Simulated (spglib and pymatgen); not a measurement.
InAgTe₂: a form to analyse

Space group I-42d (No. 122); a = b = 6.5063 Å, c = 12.8684 Å, α = β = γ = 90.00°

| atom | site | symmetry | x | y | z |
|---|---|---|---|---|---|
| In | 4b | -4.. | 0.0000 | 0.0000 | 0.5000 |
| Ag | 4a | -4.. | 0.0000 | 0.0000 | 0.0000 |
| Te | 8d | .2. | 0.2463 | 0.2500 | 0.1250 |

Compute the powder pattern for Cu Kα radiation (λ = 1.54184 Å).

Simulated powder pattern, Cu Kα, λ = 1.54184 Å (kinematic, ideal powder, no thermal factors, no anomalous dispersion; the 30 strongest lines at most, above 1 %, up to 2θ = 90°):

```csv
2θ (°),I/Imax (%),hkl
23.78,100,(112)
39.16,27,(220)
39.39,52,(204)
46.33,33,(312)
46.73,16,(116)
56.58,8.8,(400)
57.27,4.3,(008)
62.23,6.6,(332)
62.56,13,(316)
71.12,18,(424)
71.58,8.6,(228)
76.04,7.3,(512)
76.34,3.6,(336)
76.94,3.5,(1 1 10)
84.18,2.8,(440)
84.76,5.6,(408)
89.05,5.0,(532)
89.34,5.0,(516)
89.92,5.0,(3 1 10)
```

Structure: Materials Project mp-22386, relaxed with DFT. Worked out with spglib and pymatgen to 0.01 Å.
